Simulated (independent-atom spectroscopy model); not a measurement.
Angle-resolved photoemission from 2.4 nm GaAs on SrTiO₃

Model calculation of the angle-resolved photoelectron peak ratio of a uniform film on a substrate, with effective attenuation lengths from TPP-2M inelastic mean free paths (nominal band gaps) corrected for elastic scattering by the single-scattering albedo, Dirac-Hartree-Slater cross sections, magic-angle geometry in the dipole approximation. Angles are from the surface normal. Film GaAs (4.95 g/cm³) on SrTiO₃ (5.12 g/cm³), photon energy 1253.6 eV, peaks As 3p3/2 (film) and O 1s (substrate).

Attenuation lengths: 2.05 nm for the film peak in the film, 1.42 nm for the substrate peak in the film and 1.25 nm in the substrate.

The ratio is R = R∞·[1 − exp(−d/(L_f cos θ))]/exp(−d/(L_s cos θ)), with L_f and L_s the first two lengths and R∞ = 0.5661 the ratio of the bulk signals, which holds the third.

| emission angle (°) | film/substrate ratio |
| --- | --- |
| 0 | 2.10 |
| 10 | 2.18 |
| 20 | 2.42 |
| 30 | 2.93 |
| 40 | 4.00 |
| 45 | 4.96 |
| 50 | 6.52 |
| 55 | 9.28 |
